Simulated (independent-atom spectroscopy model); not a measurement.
## X-ray reflectivity of V / MgO

Model calculation of the specular X-ray reflectivity by Parratt recursion with Névot-Croce roughness and Henke factors; no beam divergence or background; θ is the grazing angle of incidence, not 2θ. Photon energy 8047.8 eV; layers from the top.

| layer | density (g/cm³) | thickness (nm) | roughness of its top (nm) |
| --- | --- | --- | --- |
| V | 5.53 | 3.81 | 0.45 |
| MgO | 3.58 | substrate | 0.8 |

(θ (°), log₁₀ R): (0.100, -0.02), (0.150, -0.04), (0.200, -0.06), (0.250, -0.09), (0.300, -0.66), (0.350, -1.03), (0.400, -1.28), (0.450, -1.48), (0.500, -1.66), (0.550, -1.83), (0.600, -1.99), (0.650, -2.15), (0.700, -2.31), (0.750, -2.47), (0.800, -2.63), (0.850, -2.80), (0.900, -2.96), (0.950, -3.13), (1.000, -3.29), (1.050, -3.45), (1.100, -3.60), (1.150, -3.73), (1.200, -3.84), (1.250, -3.93), (1.300, -4.00), (1.350, -4.07), (1.400, -4.12), (1.450, -4.18), (1.500, -4.24), (1.550, -4.30), (1.600, -4.36), (1.650, -4.43), (1.700, -4.50), (1.750, -4.58), (1.800, -4.67), (1.850, -4.75), (1.900, -4.84), (1.950, -4.94), (2.000, -5.03), (2.050, -5.12)

The reflectivity stays below one half from 0.3° on. Away from its ends the grid shows no minima deeper than 0.02 in log₁₀ R, and log₁₀ R is -5.1 at 2.05°.
